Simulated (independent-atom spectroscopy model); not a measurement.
Model calculation of the refractive index n = 1 − δ + i β from Henke atomic scattering factors, independent atoms; the tables cover 30 eV to 30 keV.

The intended calculation: Cu₂AgHS₂O₁₀, density 4.097 g/cm³, photon energy 5414.7 eV.

Q: This was typed. What does the program do?

```yaml
formula: Cu2AgHS2O10
density: 4097   # g/cm3
photon_energy: 5414.7   # eV
```

A: It runs and returns δ = 2.744e-02, β = 1.735e-03. The density was typed in kg/m³, 1000 times too large, and δ and β scale with it. The sound input gives δ = 2.744e-05 and β = 1.735e-06.
